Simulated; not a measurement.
Mg2SeS in space group P-4m2 (No. 115; Mg on 2g, Se on 1b, S on 1d) under volume change, plane-wave PAW PBEsol, shape and atoms relaxed at each volume.

| V (Å³/atom) | E − E(relaxed) (meV/atom) | P (GPa) | gap on the k-mesh (eV) |
|---|---|---|---|
| 22.110 | 37.7 | 5.98 | 2.98 |
| 22.839 | 15.9 | 3.68 | 2.91 |
| 23.568 | 3.8 | 1.70 | 2.82 |
| 24.297 | 0.0 | 0.00 | 2.71 |
| 25.026 | 3.4 | -1.46 | 2.60 |
| 25.755 | 12.9 | -2.71 | 2.49 |
| 26.483 | 27.7 | -3.78 | 2.39 |

Question: What does a third-order Birch–Murnaghan fit give for V₀, B₀ and B′?

Answer: V₀ = 24.30 Å³/atom, B₀ = 52.3 GPa, B′ = 4.1.

Question: How does the gap respond to pressure on average, from a straight-line fit of the gap against ln V over all seven volumes and the B₀ above?

Answer: dE_g/d ln V ≈ -3.4 eV, so dE_g/dP = −(dE_g/d ln V)/B₀ ≈ 65 meV/GPa (for the gap sampled on this mesh).

The first step of the workflow began from a Materials Project structure, measured or hypothetical; the Crystallography Open Database copy checked does not list it. Whether it is the stable phase at ambient conditions was not checked. The PBEsol relaxation kept the symmetry of its start; of distortions, only those at the zone centre were tested. Scalar-relativistic: spin–orbit coupling is off unless named, which matters more the heavier the elements.

Potentials: the later of the program's two PAW sets.
